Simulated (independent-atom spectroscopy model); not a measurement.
X-ray reflectivity of TiN / Si

Calculated: specular X-ray reflectivity by Parratt recursion with Névot-Croce roughness and Henke factors; no beam divergence or background; θ is the grazing angle of incidence, not 2θ. Photon energy 10000 eV; layers from the top.

| layer | density (g/cm³) | thickness (nm) | roughness of its top (nm) |
| --- | --- | --- | --- |
| TiN | 4.85 | 2.15 | 0.72 |
| Si | 2.33 | substrate | 0.29 |

```csv
θ (°),log₁₀ R
0.1,-0.02
0.15,-0.03
0.2,-0.71
0.25,-1.22
0.3,-1.53
0.35,-1.76
0.4,-1.96
0.45,-2.13
0.5,-2.28
0.55,-2.43
0.6,-2.57
0.65,-2.71
0.7,-2.85
0.75,-2.98
0.8,-3.12
0.85,-3.26
0.9,-3.41
0.95,-3.55
1,-3.71
1.05,-3.86
1.1,-4.03
1.15,-4.19
1.2,-4.37
1.25,-4.55
1.3,-4.74
1.35,-4.93
1.4,-5.12
1.45,-5.30
1.5,-5.46
1.55,-5.59
1.6,-5.68
1.65,-5.73
1.7,-5.76
1.75,-5.78
1.8,-5.79
1.85,-5.81
1.9,-5.84
1.95,-5.87
2,-5.91
2.05,-5.95
2.1,-6.00
2.15,-6.05
2.2,-6.11
2.25,-6.17
2.3,-6.23
2.35,-6.30
2.4,-6.36
2.45,-6.43
2.5,-6.50
2.55,-6.56
```

The reflectivity stays below one half from 0.2° on. Away from its ends the grid shows no minima deeper than 0.02 in log₁₀ R, and log₁₀ R is -6.6 at 2.55°.
